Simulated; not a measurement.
Q: Each is relaxed and computed with plane-wave PAW PBEsol. Which is the only metal?
(A) SiO2, P4_12_12 (Si on 4a, O on 8b)
(B) BaSi2, P4_332 (Ba on 4a, Si on 8c)
(C) SiC, P6_422 (Si on 3c, C on 3d)
(D) SiGe, wurtzite

A: B, BaSi2, P4_332 (Ba on 4a, Si on 8c). BaSi2: metal; SiC: gap 0.77 eV (indirect); SiO2: gap 5.57 eV (direct); SiGe: gap 0.35 eV (indirect). Typed or built starts, not in the databases checked: SiC, P6_422 (Si on 3c, C on 3d). None of the four is the usual ambient phase: this SiO2 is alpha-cristobalite, not quartz; this BaSi2 is the cubic high-pressure form, not the orthorhombic one; SiC normally forms zincblende or related hexagonal polytypes; SiGe is normally a disordered diamond-type alloy. All cells were relaxed under the symmetry of their starts (and spin orders); stability against distortions was not tested throughout. Spin–orbit coupling is left out wherever it is not named.

Potentials: the later of the program's two PAW sets.
